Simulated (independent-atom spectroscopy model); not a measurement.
Angle-resolved photoemission from 1.3 nm SnO₂ on InP

Calculated: angle-resolved photoelectron peak ratio of a uniform film on a substrate, with effective attenuation lengths from TPP-2M inelastic mean free paths (nominal band gaps) corrected for elastic scattering by the single-scattering albedo, Dirac-Hartree-Slater cross sections, magic-angle geometry in the dipole approximation. Angles are from the surface normal. Film SnO₂ (6.36 g/cm³) on InP (4.81 g/cm³), photon energy 9251.7 eV, peaks Sn 2p3/2 (film) and In 2p3/2 (substrate).

Attenuation lengths: 6.49 nm for the film peak in the film, 6.70 nm for the substrate peak in the film and 8.48 nm in the substrate.

The ratio is R = R∞·[1 − exp(−d/(L_f cos θ))]/exp(−d/(L_s cos θ)), with L_f and L_s the first two lengths and R∞ = 1.069 the ratio of the bulk signals, which holds the third.

```tsv
emission angle (°)	film/substrate ratio
0	0.236
10	0.240
20	0.252
30	0.276
40	0.317
45	0.347
50	0.387
55	0.442
```
